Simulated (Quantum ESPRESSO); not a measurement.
BaLiF$_{3}$, space group Pm-3m (No. 221):

```
CELL_PARAMETERS angstrom
      3.98858     0.00000     0.00000
      0.00000     3.98858     0.00000
      0.00000     0.00000     3.98858
ATOMIC_POSITIONS crystal
  Ba 0.00000 0.00000 0.00000
  Li 0.50000 0.50000 0.50000
  F  0.00000 0.50000 0.50000
  F  0.50000 0.00000 0.50000
  F  0.50000 0.50000 0.00000
```
Geometry: a computed entry of the Materials Project; it was not checked against measured cells. It is BaLiF3 in Pm-3m; whether this form has been observed was not checked. Stability against distortions was not tested.

```tsv
site	Wyckoff letter	site symmetry
Ba	a	m-3m
Li	b	m-3m
F	c	4/mmm
```

Cores are frozen. Against all-electron runs on small test molecules, this scheme's |Vzz| missed by −6 to +4 % (−29 % in KF) on F.

Question: Where does symmetry force the field gradient to vanish or to be axial, and what does a PBE PAW density (pw.x of a modified build of Quantum ESPRESSO, JTH datasets) with the all-electron reconstruction of Petrilli and co-workers give?

Answer: 
| site | by symmetry | Vzz (a.u.) | η_Q |
|---|---|---|---|
| Ba | vanishes (cubic site) | 0 | – |
| Li | vanishes (cubic site) | 0 | – |
| F | axial, η = 0 (an axis of order 3 or more) | -0.081 | 0.00 |
